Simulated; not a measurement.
Values for one crystal, relaxed and computed with an electronic-structure code at the PBE level (PAW); other levels are named.

| Quantity | Result |
|---|---|
| Volume per atom | 16.64 Å³ |
| Band gap | 3.83 eV (indirect) |
| Valence-band maximum | on the H–A line, 26 % of the way from H |
| Smallest direct gap on the standard path | 3.96 eV |
| Conduction-band minimum | at M (3 equivalent valleys) |
| Formation energy from the elements (no fitted shifts) | -3.38 eV/atom |

Task: Which of these materials gives this?
A. HfS2, CdI2 type
B. La2O3, La2O3 or Ni2Al3 type
C. MgSe, rock salt
D. AgBr, rock salt

Result: B, La2O3, La2O3 or Ni2Al3 type

Space group P-3m1 (La2O3 or Ni2Al3 type). Symmetry was held in the PBE relaxation. The references are the lowest solids computed at this level, not always the standard phases (solids in place of the gases). Scalar-relativistic: spin–orbit coupling is off unless named, which matters more the heavier the elements.

Potentials: the later of the program's two PAW sets.
